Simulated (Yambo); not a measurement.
Yambo input for a free-standing WSe2 monolayer (symmetry P-6m2, slab cell 16.3 Å high) (a = b = 3.287 Å, c = 16.300 Å, α = β = 90.00°, γ = 120.00°), on PBE (stringent potentials; Quantum ESPRESSO, PseudoDojo norm-conserving, 104 Ry, scalar-relativistic) wavefunctions on a 24×24×1 mesh:

```
rim_cut
optics
chi
dipoles
kernel
RandQpts= 1000000
RandGvec= 2 Ry
CUTGeo= "slab z"
FFTGvecs= 30 Ry
Chimod= "HARTREE"
NGsBlkXd= 2 Ry
% QpntsRXd
 1 | 1 |
%
% BndsRnXd
 20 | 59 |
%
GrFnTpXd= "R"
% EnRngeXd
 0.0 | 20.0 | eV
%
% DmRngeXd
 0.2 | 0.2 | eV
%
CGrdSpXd= 50
ETStpsXd= 161
% LongDrXd
 1.0 | 0.0 | 0.0 |
%
```

First lines of the file o-*.alpha_q1_inv_rpa_dyson:

```
Polarizability  ( -<<X>> ) @ Q(1):   1.00000000     0.00000000     0.00000000    [q->0 direction]
#
# Polarizability units: length
#
# [ X ] Hartree size     :   67
# [GEN] GF Energies     : Perdew, Burke & Ernzerhof(X)+Perdew, Burke & Ernzerhof(C)
# [GEN] Green`s Function     : Retarded
#
# [GEN] Gauge     : Length
# [GEN] [r,Vnl] included     : yes
#
#    E[1] [eV]     Im(alpha)     Re(alpha)     Im(alpha_o)     Re(alpha_o)
#
     0.000000     0.59810E-12     13.48300     0.74378E-17     14.21810
     0.125000     0.061575     13.50174     0.067288     14.23855
     0.250000     0.124870     13.55844     0.136540     14.30046
     0.375000     0.191767     13.65463     0.209911     14.40557
     0.500000     0.264503     13.79296     0.289977     14.55689
     0.625000     0.345951     13.97747     0.380062     14.75907
     0.750000     0.440062     14.21398     0.484773     15.01876
     0.875000     0.552647     14.51069     0.610927     15.34543
     1.000000     0.692858     14.87908     0.769335     15.75235
     1.125000     0.876265     15.33526     0.978506     16.25819
     1.250000     1.131818     15.90104     1.273052     16.88835
     1.375000     1.518626     16.60093     1.723973     17.67102
     1.500000     2.161341     17.42952     2.481349     18.59723
     1.625000     3.234255     18.20780     3.752983     19.44527
     1.750000     4.631604     18.52544     5.391888     19.71450
     1.875000     5.590671     18.31033     6.470704     19.38610
     2.000000     6.241874     18.72199     7.272803     19.80042
     2.125000     7.352628     19.24232     8.617620     20.26554
     2.250000     8.695079     20.12245     10.31768     21.11709
     2.375000     11.53046     21.01267     13.86597     21.62787
     2.500000     15.40895     20.05418     18.19408     19.43761
     2.625000     18.56036     16.78351     20.53887     14.60896
     2.750000     19.04791     12.35348     19.20465     9.922385
     2.875000     17.20611     9.589565     16.37142     8.102214
     3.000000     15.40692     9.021730     14.47431     8.358029
     3.125000     14.96821     9.571820     14.21067     9.282899
     3.250000     15.96257     9.502618     15.21615     9.322129
     3.375000     16.74033     8.156615     15.84496     8.198943
     3.500000     16.65967     7.043674     15.73975     7.457631
     3.625000     16.93433     6.159325     16.17618     6.913621
     3.750000     17.24234     4.815091     16.72765     5.757041
```
(The file goes on to the top of the energy range; α is in bohr.) Convergence of the RPA response with its 24×24×1 mesh was not tested.

Spin-orbit coupling is not included.

Geometry relaxed with PBE+D3(BJ).
